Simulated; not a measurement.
Given:

Ti2Pd:
```
Ti2Pd
1.0
   -1.56100     1.56100     4.98611
    1.56100    -1.56100     4.98611
    1.56100     1.56100    -4.98611
Pd Ti
1 2
Direct
  0.00000   0.00000   0.00000
  0.33559   0.33559   0.00000
  0.66441   0.66441   0.00000
```

This is the PBE-relaxed structure.

**Question.** All from DFT-PBE with PAW potentials, unless another level is named. Give the density of states at the Fermi level.

**Answer.** 0.63 states/eV per atom (mean over ±0.08 eV).

**Question.** Predict the formation energy from the elements (no fitted shifts).

**Answer.** -0.45 eV/atom.

Space group I4/mmm (MoSi2 or CaC2 type). The workflow started from an entry of the Crystallography Open Database (COD). Its standing as an ambient phase is unchecked. The cell was relaxed with PBE under the symmetry of its start; whether a distortion lowers the energy is not shown. The run is not spin-polarised. The references are the lowest solids computed at this level, not always the standard phases. Scalar-relativistic: spin–orbit coupling is off unless named, which matters more the heavier the elements.

Potentials: the later of the program's two PAW sets.
